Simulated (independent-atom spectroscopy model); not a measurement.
Simulated for a thin foil from relativistic binary-encounter-Bethe cross sections with tabulated yields, Coster-Kronig feeding and branching; no absorption or detector response. Only a fixed set of main lines is modelled (Kα, Kβ; from Sc Lℓ, Lη, Lα, Lβ1-4,6,15, Lγ1-3; from Gd Mα and Mβ, which are rough), and Siegbahn partners within 80 eV are merged at their weighted mean. Lines under 0.5 % are left out. Conditions: 100 keV beam, spectrum up to 20 keV.

Q: Every element of the compound shows at least one peak. Which elements are present, and in what ratio?

```tsv
energy (keV)	relative intensity
2.010	57.7
2.050	100.0
2.127	46.5
2.136	2.6
3.954	2.2
4.331	0.69
4.465	55.8
4.827	24.7
4.897	9.7
5.157	8.8
5.531	4.0
5.804	2.2
8.266	2.7
9.362	5.6
9.443	49.7
9.975	0.54
10.840	0.67
10.854	2.5
11.071	19.9
11.235	3.0
11.248	10.2
12.942	3.9
13.273	0.64
13.361	0.81
```

In this model the signal per atom, relative to the largest, is 0.577 for the peak at 2.010, 1.00 for the peak at 2.050, 0.558 for the peak at 4.465.

A: BaPPt. Assignments: 2.010 P Kα1,2, 2.050 Pt Mα1,2, 2.127 Pt Mβ, 2.136 P Kβ1,3, 3.954 Ba Lℓ, 4.331 Ba Lη, 4.465 Ba Lα1,2, 4.827 Ba Lβ1, 4.897 Ba Lβ3,4, 5.157 Ba Lβ2,15, 5.531 Ba Lγ1, 5.804 Ba Lγ2,3, 8.266 Pt Lℓ, 9.362 Pt Lα2, 9.443 Pt Lα1, 9.975 Pt Lη, 10.840 Pt Lβ6, 10.854 Pt Lβ4, 11.071 Pt Lβ1, 11.235 Pt Lβ3, 11.248 Pt Lβ2,15, 12.942 Pt Lγ1, 13.273 Pt Lγ2, 13.361 Pt Lγ3. Intensity over signal per atom gives P 57.7/0.577 ≈ 100, Pt 100.0/1.00 ≈ 100, Ba 55.8/0.558 ≈ 100, in the ratio 1 : 1 : 1.
